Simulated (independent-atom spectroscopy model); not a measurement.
# Ion backscattering of TaTc

Material: TaTc, density 14.566 g/cm³ (from a cell in the Crystallography Open Database). Simulated ion backscattering from a thin film (Rutherford cross sections with L'Ecuyer screening, mean atomic weights, no energy loss or resonances); ideal resolution, and atoms about as light as the ion give no peak.

Conditions: 1.5 MeV ⁴He ions, scattering angle 160°.

```tsv
energy (keV)	assignment	relative intensity	kinematic factor	cross section (b/sr)
1280	Tc	35.0	0.8533	4.47
1377	Ta	100.0	0.9178	12.8
```
